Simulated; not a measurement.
# Alloying Si2W with Ti

These are results of DFT PBEsol, scalar-relativistic, plane waves, PAW, not measurements. Run with 420 eV cutoff, 8×8×4 k-mesh, Gaussian smearing of 0.10 eV, no spin polarisation.

The relaxed crystal:

```xyz
12
Lattice="3.2025 -3.2025 0.0000 -3.2025 -3.2025 0.0000 0.0000 0.0000 -7.8157" Properties=species:S:1:pos:R:3 pbc="T T T"
Si   -1.6012   -1.6012   -1.2935
Si    0.0000   -3.2025   -5.2014
Si   -1.6012   -4.8037   -1.2935
Si   -3.2025   -3.2025   -5.2014
Si    0.0000    0.0000   -2.6144
Si    1.6012   -1.6012   -6.5222
Si    0.0000   -3.2025   -2.6144
Si   -1.6012   -1.6012   -6.5222
W     0.0000    0.0000    0.0000
W     1.6012   -1.6012   -3.9079
W     0.0000   -3.2025    0.0000
W    -1.6012   -1.6012   -3.9079
```

Ti takes some of the 8 Si sites (atoms counted from 1 in the order above); cell and atoms are relaxed within the symmetry of each ordered start. The mixing energy is per mixed site over the two end members in this structure and cell, which needn't be the stable phases, so a gain doesn't show that the mixture is stable. These are small ordered cells, not random alloys.

Spin–orbit coupling is left out, which can shift energies with elements as heavy as these.

(1) Give the relaxed cell with Ti on sites 1 2 3 5 6 7 8.

## Answers

(1)
```xyz
12
Lattice="3.1987 -3.1987 0.0000 -3.1987 -3.1987 0.0000 0.0000 0.0000 -9.1699" Properties=species:S:1:pos:R:3 pbc="T T T"
Ti   -1.5993   -1.5993   -1.4256
Ti    0.0000   -3.1987   -6.0654
Ti   -1.5993   -4.7980   -1.4256
Si   -3.1987   -3.1987   -6.0183
Ti    0.0000    0.0000   -3.1455
Ti    1.5993   -1.5993   -7.7007
Ti    0.0000   -3.1987   -3.1869
Ti   -1.5993   -1.5993   -7.7007
W     0.0000    0.0000    0.0005
W     1.5993   -1.5993   -4.6193
W     0.0000   -3.1987    0.0573
W    -1.5993   -1.5993   -4.6193
```
Mixing energy -47.5 meV/site, space group P4mm (99).

Cost: 7 runs of about 14 core-minutes in all, on AMD EPYC 9R45 (Zen 5) (shared hosts).